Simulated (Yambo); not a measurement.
Yambo run on Zn₂SeS (space group P-4m2, No. 115). The wavefunctions are PBE (stringent potentials; pw.x of Quantum ESPRESSO, ONCV potentials, without SOC) ones on a 4×4×2 mesh (35 occupied bands); a = b = 3.886 Å, c = 5.489 Å, α = β = γ = 90.00°.

Yambo input:

```
rim_cut
gw0
dyson
el_el_corr
HF_and_locXC
ppa
em1d
RandQpts= 1000000
RandGvec= 1 Ry
EXXRLvcs= 104 Ry
VXCRLvcs= 416 Ry
Chimod= "HARTREE"
% BndsRnXp
 18 | 164 |
%
NGsBlkXp= 12 Ry
% LongDrXp
 1.0 | 1.0 | 1.0 |
%
PPAPntXp= 27.2114 eV
% GbndRnge
 1 | 164 |
%
GTermKind= "BG"
DysSolver= "n"
ExtendOut
% QPkrange
 1 | 1 | 35 | 36 |
%
```

k points by index: 1 = Γ.

Resulting energies as the program prints them:

```
#    K-point    Band    Eo [eV]    E [eV]    E-Eo [eV]    Vxc [eV]    Vnlxc [eV]    Sc|Eo [eV]    Sc|E [eV]    dSc/dw|Eo [eV]    Re(Z)    Im(Z)
#
    1    35    0.000000    -0.691233    -0.691233    -17.06920    -19.92546    1.985525    2.165033    -7.065601    0.793865    -0.001342
    1    36    1.690007    1.953101    0.263094    -12.10774    -8.056143    -3.727827    -3.788504    -6.273244    0.812651    -0.001260
```
(The two width columns are left out.) Convergence of these settings isn't established.

Geometry relaxed with PBEsol.

The structure is a Materials Project entry; no match was found in the copy of COD used, and its stability was not checked.
